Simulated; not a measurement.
Crystals of one structure type (anti-perovskite), relaxed and computed with PBE in a plane-wave PAW code.

| crystal | a (Å) | ΔH_f (eV/atom) | B₀ by P(V) fit (GPa) | spin order, net moment (μB/atom) |
|---|---|---|---|---|
| AlCo3N | 3.738 | -0.23 | 215 | ferromagnetic; net 0.54 |
| AlRh3N | ___ | ___ | ___ | moments vanished |
| AlPd3N | 4.131 | 0.04 | 168 | not spin-polarised |
| ScRh3N | 4.099 | -0.35 | 206 | moments vanished |

Fill in the missing entries.


- AlRh3N, a (Å): 4.035
- AlRh3N, ΔH_f (eV/atom): -0.12
- AlRh3N, B₀ by P(V) fit (GPa): 220

Spin orders computed, not proven ground states: AlCo3N, anti-perovskite ferromagnetic. Constructed cells (a structure type filled with these elements, in neither database checked): AlCo3N, anti-perovskite. Typed or built starts, not in the databases checked: AlRh3N, anti-perovskite; AlPd3N, anti-perovskite; ScRh3N, anti-perovskite. Began spin-polarised and lost the moments: AlRh3N, anti-perovskite; ScRh3N, anti-perovskite. All cells were relaxed under the symmetry of their starts (and spin orders); stability against distortions was not tested throughout. Named crystals with no word on spin ran without spin polarisation. Spin–orbit coupling is left out wherever it is not named.

Potentials: the earlier of the program's two PAW sets.

Formation energies count from the lowest solids of the elements computed at the same level, not from gases.
